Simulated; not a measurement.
NiGe in space group Pnma (No. 62; Ni on 4c, Ge on 4c) is relaxed with plane-wave PAW r²SCAN. What lattice parameters of the conventional cell result?

a = 5.275 Å, b = 3.468 Å, c = 5.815 Å.

Give the free coordinates with the occupied sites.

In one choice of origin and axes:

```tsv
atom	site	symmetry	x	y	z
Ni	4c	.m.	0.0051	0.2500	0.8063
Ge	4c	.m.	0.1910	0.2500	0.4133
```

Is it a metal or does it have a gap at this level?

No gap at this level.

The r²SCAN relaxation kept the symmetry of its start. The run is not spin-polarised. Spin–orbit coupling is left out wherever it is not named.

Potentials: the later of the program's two PAW sets.
